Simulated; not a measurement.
**MgTi3N3O, first-principles data**

MgTi$_{3}$N$_{3}$O:
```yaml
crystal:
  lattice:
    - [2.96233, 0.00000, 0.00000]
    - [0.00000, 2.96233, 0.00000]
    - [0.00000, 0.00000, 8.55198]
  atoms:
    - { symbol: Ti, position: [0.00000, 0.00000, 0.76402] }
    - { symbol: N, position: [0.50000, 0.50000, 0.74987] }
    - { symbol: Ti, position: [0.50000, 0.50000, 0.00000] }
    - { symbol: N, position: [0.00000, 0.00000, 0.00000] }
    - { symbol: Ti, position: [0.00000, 0.00000, 0.23598] }
    - { symbol: N, position: [0.50000, 0.50000, 0.25013] }
    - { symbol: Mg, position: [0.50000, 0.50000, 0.50000] }
    - { symbol: O, position: [0.00000, 0.00000, 0.50000] }
```

Space group P4/mmm (No. 123); conventional cell a = 2.962 Å, b = 2.962 Å, c = 8.552 Å, α = 90.00°, β = 90.00°, γ = 90.00°.

Method: PBEsol (plane waves, PAW). Structure relaxed to zero pressure with the same functional. Other levels are named where they apply.

Cell and energy:

```
Property                                                       Value
-----------------------------------------------------  -------------
Volume per atom                                              9.38 Å³
Density                                                   5.00 g/cm³
Formation energy from the elements (no fitted shifts)  -2.05 eV/atom
```

Electronic structure:

```
Item                                                                         Value
------------------------------------  --------------------------------------------
Electronic character                                             metallic (no gap)
Density of states at the Fermi level  0.32 states/eV per atom (mean over ±0.08 eV)
```

Magnetism:

```
Property                                           Value
--------------  ----------------------------------------
Magnetic order  non-magnetic (starting moments vanished)
```

Mechanics:

```
Quantity                             Result
----------------------------------  -------
Bulk modulus (Birch–Murnaghan fit)  237 GPa
Pressure derivative B′                  5.2
```

Phonons:

```
Item                                           Result
-----------------------------  ----------------------
Highest zone-centre frequency                616 cm⁻¹
Zone-centre stability          no imaginary mode at Γ
```

The start of the workflow was typed in or built on a structure type; neither database checked (COD, Materials Project) lists it. Its standing as an ambient phase is unchecked. The cell was relaxed with PBEsol under the symmetry of its start. The workflow began spin-polarised and lost its moments. The compound may be a true metal, but semilocal functionals without U, or a wrong spin order, can also close a gap. As this level gives no gap, phonon frequencies hold no LO–TO term and depend on the k-mesh and smearing (Fermi–Dirac, 0.1 eV here). The references are the lowest solids computed at this level, not always the standard phases (solids in place of the gases).

Potentials: the earlier of the program's two PAW sets. The files were generated under PBE; for other functionals the program regenerates the frozen cores, and for LDA and PBEsol the local potential too.
